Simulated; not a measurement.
A starting guess for Mo:

```
CELL_PARAMETERS angstrom
      4.45212     0.00000     0.00000
     -2.22606     3.85565     0.00000
      0.00000     0.00000     2.72635
ATOMIC_POSITIONS crystal
  Mo 0.00000 0.00000 0.00000
  Mo 0.66667 0.33333 0.41667
  Mo 0.33333 0.66667 0.58333
```

**Question.** What pressure and largest force component does PBE in a plane-wave PAW code find here?

**Answer.** 5.5 GPa and 2.44 eV/Å.

**Question.** Cell and atoms are relaxed under the start's symmetry. What changes?

**Answer.** The volume grows by 1.1 % and the energy changes by -234 meV/atom; the atoms move to bcc positions, space group Im-3m within a loose tolerance and R-3m strictly (from P-3m1). Structure at the end of this relaxation, on a 9×9×12 k-mesh:
```
CELL_PARAMETERS angstrom
      4.46743     0.00000     0.00000
     -2.23372     3.86891     0.00000
      0.00000     0.00000     2.73787
ATOMIC_POSITIONS crystal
  Mo 0.00000 0.00000 0.00000
  Mo 0.66667 0.33333 0.33332
  Mo 0.33333 0.66667 0.66668
```

The PBE relaxation held the symmetry operations of its start, and the structure gained further ones. The run is not spin-polarised.

Potentials: the earlier of the program's two PAW sets.
